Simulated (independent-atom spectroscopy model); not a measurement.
# X-ray reflectivity of V / GaAs

Calculated: specular X-ray reflectivity by Parratt recursion with Névot-Croce roughness and Henke factors; no beam divergence or background; θ is the grazing angle of incidence, not 2θ. Photon energy 10000 eV; layers from the top.

```tsv
layer	density (g/cm³)	thickness (nm)	roughness of its top (nm)
V	5.26	9.89	0.33
GaAs	5.32	substrate	0.49
```

```tsv
θ (°)	log₁₀ R
0.1	-0.02
0.15	-0.04
0.2	-0.07
0.25	-0.37
0.3	-0.92
0.35	-1.37
0.4	-1.80
0.45	-2.14
0.5	-2.33
0.55	-2.44
0.6	-2.56
0.65	-2.74
0.7	-2.95
0.75	-3.16
0.8	-3.30
0.85	-3.37
0.9	-3.42
0.95	-3.50
1	-3.63
1.05	-3.79
1.1	-3.95
1.15	-4.05
1.2	-4.09
1.25	-4.12
1.3	-4.19
1.35	-4.29
1.4	-4.43
1.45	-4.56
1.5	-4.64
1.55	-4.68
1.6	-4.72
1.65	-4.77
1.7	-4.86
1.75	-4.98
1.8	-5.09
1.85	-5.17
1.9	-5.22
1.95	-5.26
2	-5.31
2.05	-5.39
2.1	-5.49
2.15	-5.59
2.2	-5.68
2.25	-5.73
2.3	-5.78
2.35	-5.83
2.4	-5.91
2.45	-6.00
2.5	-6.09
2.55	-6.17
```

The reflectivity stays below one half from 0.25° on. Away from its ends the grid shows no minima deeper than 0.02 in log₁₀ R, and log₁₀ R is -6.2 at 2.55°.
